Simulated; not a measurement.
Polymorphs of HfO2, each relaxed with the unnamed program at the LDA level (PAW):

A: CdI2 type (P-3m1), a = b = 3.197 Å, c = 4.574 Å, α = β = 90.00°, γ = 120.00°

B: fluorite (Fm-3m), a = 5.0018 Å, b = 5.0018 Å, c = 5.0018 Å, α = 90.00°, β = 90.00°, γ = 90.00°

C: rutile (P4_2/mnm), a = b = 4.7896 Å, c = 3.1861 Å, α = β = γ = 90.00°

D: P4_2/nmc, a = b = 3.5374 Å, c = 5.1035 Å, α = β = γ = 90.00°

### Question
Order them by energy per atom at 0 K (lowest first) at the level LDA.

### Answer
D (+0 meV/atom), B (+22 meV/atom), C (+38 meV/atom), A (+285 meV/atom)

### Question
Give each one's gap.

### Answer
A 4.42 eV; B 3.66 eV; C 3.88 eV; D 4.49 eV.

Constructed cells (a structure type filled with these elements, in neither database checked): A. Not the usual ambient phase: A; B; C; D. Weakly bound layers, chains or molecules computed without a dispersion correction, so cells and soft constants are ill determined: A. Unstable at this level: B. All cells were relaxed under the symmetry of their starts (and spin orders); stability against distortions was not tested throughout. Rows with no word on spin ran without spin polarisation. Scalar-relativistic: spin–orbit coupling is off unless named, which matters more the heavier the elements.

Energies hold the estimated change up to a 700 eV cutoff; steps of a few meV lie near the error of the meshes.

Potentials: the earlier of the program's two PAW sets. The files were generated under PBE; for other functionals the program regenerates the frozen cores, and for LDA and PBEsol the local potential too.
